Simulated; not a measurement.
An input:

Input:
```yaml
crystal:
  lattice:
    - [-1.51, 1.51, 1.51]
    - [1.51, -1.51, 1.51]
    - [1.51, 1.51, -1.51]
  atoms:
    - { symbol: V, position: [0.0, 0.0, 0.0], spin: 2.0 }
kpoints:
  mp_grid: { grid: [15, 15, 15] }
basis: { xc_grid: 2 }
hamiltonian:
  xc: pbe
  pseudopotentials: { paw: { folder: ./paw }, kind: paw }
magnetization: { spin_polarized: true }
scf:
  occupations: { method: gaussian, width: 0.1 }
relax:
  f_tol: 0.02
  max_steps: 150
  cell: {}
output: { eigenvalues: true, populations: true }
```

### Question
How many symmetry operations and irreducible k-points will the run report?

### Answer
48 operations, 120 of 3375 k-points.

### Question
With a cutoff of 420 eV, how many plane waves at Γ?

### Answer
249.

It took roughly 16 core-seconds on shared server cores.

Space group Im-3m (bcc (W type)). The PBE relaxation kept the symmetry of its start. The workflow began spin-polarised and lost its moments.

Potentials: the earlier of the program's two PAW sets.

The program is a plane-wave DFT code.
